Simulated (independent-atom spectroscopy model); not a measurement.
**X-ray reflectivity of La / SiO₂**

Simulated: specular X-ray reflectivity by Parratt recursion with Névot-Croce roughness and Henke factors; no beam divergence or background; θ is the grazing angle of incidence, not 2θ. Photon energy 6930.3 eV; layers from the top.

```csv
layer,density (g/cm³),thickness (nm),roughness of its top (nm)
La,5.48,3.03,0.45
SiO₂,2.2,substrate,0.58
```

| θ (°) | log₁₀ R |
| --- | --- |
| 0.1 | -0.06 |
| 0.15 | -0.09 |
| 0.2 | -0.14 |
| 0.25 | -0.31 |
| 0.3 | -0.96 |
| 0.35 | -1.21 |
| 0.4 | -1.39 |
| 0.45 | -1.54 |
| 0.5 | -1.67 |
| 0.55 | -1.79 |
| 0.6 | -1.91 |
| 0.65 | -2.02 |
| 0.7 | -2.12 |
| 0.75 | -2.23 |
| 0.8 | -2.34 |
| 0.85 | -2.44 |
| 0.9 | -2.55 |
| 0.95 | -2.66 |
| 1 | -2.77 |
| 1.05 | -2.89 |
| 1.1 | -3.01 |
| 1.15 | -3.13 |
| 1.2 | -3.25 |
| 1.25 | -3.38 |
| 1.3 | -3.52 |
| 1.35 | -3.66 |
| 1.4 | -3.80 |
| 1.45 | -3.95 |
| 1.5 | -4.11 |
| 1.55 | -4.26 |
| 1.6 | -4.41 |
| 1.65 | -4.55 |
| 1.7 | -4.68 |
| 1.75 | -4.77 |
| 1.8 | -4.84 |
| 1.85 | -4.89 |
| 1.9 | -4.91 |
| 1.95 | -4.92 |
| 2 | -4.93 |
| 2.05 | -4.93 |

The reflectivity stays below one half from 0.25° on. Away from its ends the grid shows no minima deeper than 0.02 in log₁₀ R, and log₁₀ R is -4.9 at 2.05°.
